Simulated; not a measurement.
Input:

Input:
```yaml
crystal:
  lattice:
    - [2.5005024919, 1.4436657868, 4.4829603337]
    - [-2.5005024919, 1.4436657868, 4.4829603337]
    - [0.0, -2.8873315736, 4.4829603337]
  atoms:
    - { symbol: Ga, position: [0.8557247225, 0.8557247225, 0.8557247225] }
    - { symbol: Ga, position: [0.1442752775, 0.1442752775, 0.1442752775] }
    - { symbol: Ga, position: [0.6442752775, 0.6442752775, 0.6442752775] }
    - { symbol: Ga, position: [0.3557247225, 0.3557247225, 0.3557247225] }
    - { symbol: O, position: [0.75, 0.4472150424, 0.0527849576] }
    - { symbol: O, position: [0.25, 0.5527849576, 0.9472150424] }
    - { symbol: O, position: [0.0527849576, 0.75, 0.4472150424] }
    - { symbol: O, position: [0.9472150424, 0.25, 0.5527849576] }
    - { symbol: O, position: [0.4472150424, 0.0527849576, 0.75] }
    - { symbol: O, position: [0.5527849576, 0.9472150424, 0.25] }
kpoints:
  mp_grid: { grid: [7, 7, 7] }
  band_path:
    path:
      - [[0.0, 0.0, 0.0], [0.5, 0.5, 0.5], [0.7641960553, 0.2358039447, 0.5]]  # Γ-T-H_2
      - [[0.5, -0.2358039447, 0.2358039447], [0.5, 0.0, 0.0], [0.0, 0.0, 0.0], [0.3679019724, -0.3679019724, 0.0]]  # H_0-L-Γ-S_0
      - [[0.6320980276, 0.0, 0.3679019724], [0.5, 0.0, 0.5], [0.0, 0.0, 0.0]]  # S_2-F-Γ
      - [VBM, CBM]
    npoints: 16
basis: { xc_grid: 2 }
hamiltonian:
  xc: pbesol
  pseudopotentials: { paw: { folder: ./paw }, kind: paw }
scf:
  n_extra_bands: 20
  convergence: { dr2_threshold: 0.0000000001 }
  occupations: { method: fixed }
checkpoint: { write: static.run }
output:
  forces: true
  stress: true
  eigenvalues: true
  cutoff_correction: 700 eV
  dos:
    e_range: [-15.0, 12.0]
    de: 0.05
    nscf_kmesh: { grid: [10, 10, 10] }
    projected: { site_lists: { cell: [Ga, O] } }
```

Output (shortened):

```
Pseudopotential: Ga, paw, valence charge 13
Pseudopotential: O, paw, valence charge 6
Functional definition: PBEsol
Crystal: 10 atoms, lattice volume = 97.098 Å³
Basis set: ecut = 420 eV, 1899 PW (Γ), exchange–correlation on 72×72×72 points (8 copies of the dense FFT grid, shifted against one another)
Bands: 64, of which v1, the nominal top of the filled ones, is band 44 counted from 1 (43 counted from 0)
Symmetry: 12 space group operations
Space group: R-3c (ITA 167), of the structure as read, at distance tolerance 4.6e-5 Å
k-points: 44 of 343
SCF iter   1: F=—  HF=-18343.839341 eV  |F-HF|=—  |Δ(HF+E_count)|=         —  Δρ=1.20e-1  dr2=5.77e0  ethr=3.10e-3  ⟨swp⟩=4.2  Hψ=8452  notcnv=0  defer=677
preconditioner: auto → Resta (q_TF=auto, 2.684 Å⁻¹)
SCF iter   2: F=—  HF=-18342.345666 eV  |F-HF|=—  |Δ(HF+E_count)|=    1.49e0  Δρ=5.41e-2  dr2=1.22e0  ethr=3.10e-3  ⟨swp⟩=2.0  Hψ=5089  notcnv=0  defer=719
SCF iter   3: F=—  HF=-18341.857898 eV  |F-HF|=—  |Δ(HF+E_count)|=   4.88e-1  Δρ=1.43e-2  dr2=1.29e-1  ethr=1.38e-3  ⟨swp⟩=2.0  Hψ=3985  notcnv=0  defer=749
SCF iter   4: F=—  HF=-18341.781515 eV  |F-HF|=—  |Δ(HF+E_count)|=   7.64e-2  Δρ=3.97e-3  dr2=1.23e-2  ethr=1.46e-4  ⟨swp⟩=2.0  Hψ=3953  notcnv=0  defer=790
SCF iter   5: F=—  HF=-18341.791221 eV  |F-HF|=—  |Δ(HF+E_count)|=   9.71e-3  Δρ=2.35e-3  dr2=3.51e-3  ethr=1.40e-5  ⟨swp⟩=2.0  Hψ=4102  notcnv=0  defer=792
SCF iter   6: F=—  HF=-18341.792349 eV  |F-HF|=—  |Δ(HF+E_count)|=   1.13e-3  Δρ=3.52e-4  dr2=1.01e-4  ethr=3.99e-6  ⟨swp⟩=2.0  Hψ=3942  notcnv=0  defer=792
SCF iter   7: F=—  HF=-18341.792454 eV  |F-HF|=—  |Δ(HF+E_count)|=   1.05e-4  Δρ=5.86e-5  dr2=3.51e-6  ethr=1.15e-7  ⟨swp⟩=2.0  Hψ=4100  notcnv=0  defer=635
SCF iter   8: F=—  HF=-18341.792464 eV  |F-HF|=—  |Δ(HF+E_count)|=   1.06e-5  Δρ=1.14e-5  dr2=1.47e-7  ethr=3.99e-9  ⟨swp⟩=2.0  Hψ=4599  notcnv=0  defer=634
SCF iter  10: F=-18341.792464 eV  HF=-18341.792464 eV  |F-HF|=1.82e-11  |Δ(HF+E_count)|=   2.25e-9  Δρ=3.01e-7  dr2=5.32e-11  ethr=1.00e-12  ⟨swp⟩=8.8  Hψ=16279  notcnv=0
SCF 1 converged in 10 iterations: F = -18341.792464 eV  dr2 = 5.32e-11
NSCF: frozen V_eff on 32 k-points
NSCF: frozen V_eff on 32 k-points
NSCF: frozen V_eff on 32 k-points
NSCF: frozen V_eff on 23 k-points
NSCF: frozen V_eff on 10 k-points
NSCF: frozen V_eff on 10 k-points
NSCF: frozen V_eff on 10 k-points
NSCF: frozen V_eff on 10 k-points
NSCF: frozen V_eff on 3 k-points
NSCF: frozen V_eff on 132 k-points
NSCF: frozen V_eff on 116 k-points
SCF converged after 10 iterations
Free energy (F): -18341.792464 eV
Harris-Foulkes:  -18341.792464 eV  (|F-HF|=1.82e-11)
Internal energy: -18341.792464 eV  (E = F + TS)
E sigma→0 (E₀):  -18341.792464 eV
Estimated correction to a cutoff of 700 eV: -0.031391 eV
Fermi energy:    8.945509 eV
--- Per-component energies (eV) ---
  E_band       = -8.924790
  E_kinetic    = 1462.873641
  E_local      = -6415.792729  (includes V_loc(G=0)·N_el)
  E_nonlocal   = -26.477211
  E_hartree    = 3847.088227
  E_xc         = -671.011963
  E_vxc        = -764.414575  (∫ρ·V_xc dr)
  E_paw        = -8791.330250  (= ΣΔE_a)
  E_vpaw       = -1959.294465  (= ΣTr[D̂ρ^β])
  E_aug_tail   = 0.003950  (compensation charges beyond the density's cutoff)
  E_ewald      = -7750.809772
  E_core_change = 3.663644  (= ΣΔE_core)
  E_smearing   =  0.000000  (= −TS)
  E_closure    = 0.000000  (closes the sum)
  Σ components = -18341.792464   (vs F -18341.792464, Δ=0.00e0)
  [band-id]    e_kinetic+e_local+e_nonlocal+2·e_hartree+e_vxc+e_vpaw+e_augmentation_tail = -8.924936   (vs E_band -8.924790, Δ=-1.46e-4)
--- Forces (eV/Å), atoms counted from 1 ---
  atom   1  Ga     0.00000000     0.00000000    -0.00086535
  atom   2  Ga     0.00000000     0.00000000     0.00086535
  atom   3  Ga     0.00000000     0.00000000     0.00086535
  atom   4  Ga     0.00000000     0.00000000    -0.00086535
  atom   5  O     -0.00099526     0.00172384     0.00000000
  atom   6  O      0.00099526    -0.00172384     0.00000000
  atom   7  O     -0.00099526    -0.00172384     0.00000000
  atom   8  O      0.00099526     0.00172384     0.00000000
  atom   9  O      0.00199052     0.00000000     0.00000000
  atom  10  O     -0.00199052     0.00000000     0.00000000
  max |Σ_I F_I| component: 2.60e-18 eV/Å
--- Stress (GPa, compression-positive) ---
       -0.008166       0.000000       0.000000
        0.000000      -0.008166       0.000000
        0.000000       0.000000       0.016078
  P = ⅓ Tr σ = -0.0001 GPa (-0.001 kbar)
--- Band table (eV; the first three rows and the last of 44) ---
  k-point 0: bands = ["-9.9664", "-7.9463", "-7.9463", "-7.9077", "-7.8893", "-7.8893", "-3.7290", "-3.7290", "-3.6369", "-3.6369", "-3.5656", "-3.5372", "-3.4899", "-3.4899", "-3.4523", "-3.4523", "-3.3975", "-3.3975", "-3.3224", "-3.3211", "-3.3211", …
  k-point 1: bands = ["-9.8728", "-8.0358", "-7.9535", "-7.9498", "-7.8993", "-7.8752", "-3.7178", "-3.7161", "-3.6358", "-3.6305", "-3.5659", "-3.5378", "-3.4843", "-3.4831", "-3.4619", "-3.4563", "-3.4072", "-3.4011", "-3.3322", "-3.3208", "-3.3194", …
  k-point 2: bands = ["-9.6052", "-8.3272", "-7.9818", "-7.9671", "-7.9126", "-7.8871", "-3.6957", "-3.6785", "-3.6226", "-3.6215", "-3.5649", "-3.5412", "-3.4904", "-3.4827", "-3.4688", "-3.4647", "-3.4158", "-3.4060", "-3.3563", "-3.3251", "-3.3166", …
  k-point 43: bands = ["-9.0876", "-8.9509", "-8.0032", "-7.9467", "-7.9374", "-7.8957", "-3.6693", "-3.6556", "-3.6326", "-3.6204", "-3.6172", "-3.6013", "-3.5168", "-3.5090", "-3.5047", "-3.4929", "-3.3523", "-3.3501", "-3.3408", "-3.3219", "-3.2628", …
```

Cost: around 60 core-seconds (rough) on shared cores.

The cell was relaxed with PBEsol under the symmetry of its start. Spin–orbit coupling is left out wherever it is not named.

Potentials: the earlier of the program's two PAW sets. The files were generated under PBE; for other functionals the program regenerates the frozen cores, and for LDA and PBEsol the local potential too.

The program is a plane-wave DFT code.
